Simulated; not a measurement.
An input:

Input:
```yaml
crystal:
  lattice:
    - [0.0, 2.85592253, 2.85592253]
    - [2.85592253, 0.0, 2.85592253]
    - [2.85592253, 2.85592253, 0.0]
  atoms:
    - { symbol: Ca, position: [0.0, 0.0, 0.0] }
    - { symbol: S, position: [0.5, 0.5, 0.5] }
kpoints:
  mp_grid: { grid: [8, 8, 8] }
  band_path:
    path:
      - [[0.0, 0.0, 0.0], [0.5, 0.0, 0.5], [0.625, 0.25, 0.625]]  # Γ-X-U
      - [[0.375, 0.375, 0.75], [0.0, 0.0, 0.0], [0.5, 0.5, 0.5], [0.5, 0.25, 0.75], [0.5, 0.0, 0.5]]  # K-Γ-L-W-X
      - [VBM, CBM]
    npoints: 18
basis: { xc_grid: 2 }
hamiltonian:
  xc: pbe
  pseudopotentials: { kind: paw }
scf:
  n_extra_bands: 8
  convergence: { dr2_threshold: 0.0000000001 }
  occupations: { method: fixed }
checkpoint: { write: static.run }
output:
  forces: true
  stress: true
  eigenvalues: true
  cutoff_correction: 700 eV
  dos:
    e_range: [-15.0, 12.0]
    de: 0.05
    nscf_kmesh: { grid: [13, 13, 13] }
    projected: { site_lists: { cell: [Ca, S] } }
```

Q: How many symmetry operations and irreducible k-points will the run report?

A: 48 operations, 29 of 512 k-points.

Q: With a cutoff of 420 eV, how many plane waves at Γ?

A: 941.

It took very roughly 7 core-seconds on shared server cores.

Space group Fm-3m (rock salt). Symmetry was held in the PBE relaxation.

Potentials: the later of the program's two PAW sets.

The program is a plane-wave DFT code.
